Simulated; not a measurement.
A starting guess for SnO$_{2}$:

```yaml
crystal:
  lattice:
    - [4.73800, 0.00000, 0.00000]
    - [0.00000, 4.73800, 0.00000]
    - [0.00000, 0.00000, 3.18650]
  atoms:
    - { symbol: Sn, position: [0.00000, 0.00000, 0.00000] }
    - { symbol: Sn, position: [0.50000, 0.50000, 0.50000] }
    - { symbol: O, position: [0.30710, 0.30710, 0.00000] }
    - { symbol: O, position: [0.19290, 0.80710, 0.50000] }
    - { symbol: O, position: [0.69290, 0.69290, 0.00000] }
    - { symbol: O, position: [0.80710, 0.19290, 0.50000] }
```

**Question.** What pressure and largest force component does DFT-PBE with PAW potentials find here?

**Answer.** 11.1 GPa and 0.19 eV/Å.

**Question.** Cell and atoms are relaxed under the start's symmetry. What changes?

**Answer.** The volume grows by 5.5 % and the energy changes by -22 meV/atom; space group P4_2/mnm. Structure at the end of this first relaxation, on a coarse k-mesh:
```yaml
crystal:
  lattice:
    - [4.82703, 0.00000, 0.00000]
    - [0.00000, 4.82703, 0.00000]
    - [0.00000, 0.00000, 3.23818]
  atoms:
    - { symbol: Sn, position: [0.00000, 0.00000, 0.00000] }
    - { symbol: Sn, position: [0.50000, 0.50000, 0.50000] }
    - { symbol: O, position: [0.30657, 0.30657, 0.00000] }
    - { symbol: O, position: [0.19343, 0.80657, 0.50000] }
    - { symbol: O, position: [0.69343, 0.69343, 0.00000] }
    - { symbol: O, position: [0.80657, 0.19343, 0.50000] }
```

The cell was relaxed with PBE under the symmetry of its start; phonons on a q-mesh show no instability. Scalar-relativistic: spin–orbit coupling is off unless named, which matters more the heavier the elements.

Potentials: the later of the program's two PAW sets.
